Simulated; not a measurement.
LaN in space group P4/nmm (No. 129; La on 2c, N on 2a) under volume change, plane-wave PAW r²SCAN, shape and atoms relaxed at each volume.

| V (Å³/atom) | E − E(relaxed) (meV/atom) | P (GPa) | gap on the k-mesh (eV) |
|---|---|---|---|
| 16.607 | 30.4 | 6.71 | 1.38 |
| 17.154 | 12.4 | 3.94 | 1.55 |
| 17.702 | 2.8 | 1.71 | 1.72 |
| 18.249 | 0.0 | 0.00 | 1.88 |
| 18.797 | 2.4 | -1.32 | 2.04 |
| 19.344 | 8.7 | -2.34 | 1.99 |
| 19.892 | 18.1 | -3.09 | 1.78 |

Q: What does a third-order Birch–Murnaghan fit give for V₀, B₀ and B′?

A: V₀ = 18.25 Å³/atom, B₀ = 50.2 GPa, B′ = 7.5.

The workflow started from a Materials Project entry (that database holds measured and hypothetical structures alike); the Crystallography Open Database copy checked does not list it. COD files the formula under space group No. 225. Whether it is the stable phase at ambient conditions was not checked. The cell was relaxed with r²SCAN under the symmetry of its start. At this level the phase is mechanically unstable. Spin–orbit coupling is left out wherever it is not named.

Potentials: the later of the program's two PAW sets.
